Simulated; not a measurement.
Method: DFT PBE, scalar-relativistic, plane waves, PAW. All cells share a 420 eV cutoff and Γ-centred k meshes spaced about 0.3 Å⁻¹ or finer (0.25 for metals, 2π included). No spin polarisation.

Structures of Hf3Si2, relaxed with PBE:

A.

```cif
data_structure
_symmetry_space_group_name_H-M 'P6_3/m'
_symmetry_Int_Tables_number 176
_cell_length_a 7.0073
_cell_length_b 7.0073
_cell_length_c 4.5188
_cell_angle_alpha 90.000
_cell_angle_beta 90.000
_cell_angle_gamma 120.000
_cell_volume 192.15
loop_
_atom_site_label
_atom_site_type_symbol
_atom_site_symmetry_multiplicity
_atom_site_Wyckoff_symbol
_atom_site_fract_x
_atom_site_fract_y
_atom_site_fract_z
_atom_site_occupancy
Hf1 Hf 6 h 0.39209 0.08950 0.25000 1
Si1 Si 2 b 0.00000 0.00000 0.00000 1
Si2 Si 2 c 0.33333 0.66667 0.25000 1
```

B.

```cif
data_structure
_symmetry_space_group_name_H-M 'P4/mbm'
_symmetry_Int_Tables_number 127
_cell_length_a 7.0349
_cell_length_b 7.0349
_cell_length_c 3.6656
_cell_angle_alpha 90.000
_cell_angle_beta 90.000
_cell_angle_gamma 90.000
_cell_volume 181.41
loop_
_atom_site_label
_atom_site_type_symbol
_atom_site_symmetry_multiplicity
_atom_site_Wyckoff_symbol
_atom_site_fract_x
_atom_site_fract_y
_atom_site_fract_z
_atom_site_occupancy
Hf1 Hf 2 a 0.00000 0.00000 0.00000 1
Hf2 Hf 4 h 0.82667 0.32667 0.50000 1
Si1 Si 4 g 0.62393 0.12393 0.00000 1
```

C.

```cif
data_structure
_symmetry_space_group_name_H-M 'Immm'
_symmetry_Int_Tables_number 71
_cell_length_a 3.9669
_cell_length_b 5.7930
_cell_length_c 8.0206
_cell_angle_alpha 90.000
_cell_angle_beta 90.000
_cell_angle_gamma 90.000
_cell_volume 184.32
loop_
_atom_site_label
_atom_site_type_symbol
_atom_site_symmetry_multiplicity
_atom_site_Wyckoff_symbol
_atom_site_fract_x
_atom_site_fract_y
_atom_site_fract_z
_atom_site_occupancy
Hf1 Hf 2 a 0.00000 0.00000 0.00000 1
Hf2 Hf 4 j 0.00000 0.50000 0.79434 1
Si1 Si 4 h 0.50000 0.70480 0.00000 1
```

With PBE the energies per atom relative to A are: B −376 meV, C −185 meV.

Question: What do the differences become with r2SCAN (500 eV) at these PBE geometries?

Answer: The order stays B < C < A.

```
cell   group  coarse PBE screen (meV/atom, to 10)  PBE, fine mesh (meV/atom)  r2SCAN at the PBE cell (meV/atom)  r2SCAN pressure (GPa)  gap PBE (eV)  gap r2SCAN (eV)
   A  P6_3/m                                    0                          0                                  0                   -1.4          0.00             0.00
   B  P4/mbm                                 -360                       -376                               -401                   -1.7          0.00             0.00
   C    Immm                                 -170                       -185                               -194                   -1.8          0.00             0.00
```

Energies count from A, gaps are read on the mesh, and pressure is positive in compression.

These runs have no spin–orbit coupling, which can matter for Hf. With atoms moved at random, B came back. A and C had no clear such test and can be saddle points.

Wall-clock times, where recorded: r2SCAN single point (3 runs, 5 to 10 atoms), 1.9 to 2.5 min each on one thread; PBE cell relaxation (3 runs, 5 to 10 atoms), 3.5 to 7.1 min each on one thread; PBE phonon run, 23 min on 3 threads. They ran on Arm Neoverse V1. Launch command of the longest: `dft run input.yaml --threads 3 --pin off --max-ram 7680MiB --backend cpu --events-out ev --progress --plain --runs-dir out`. Each time covers all that its run computed. The hosts were shared, and the program was a development build.
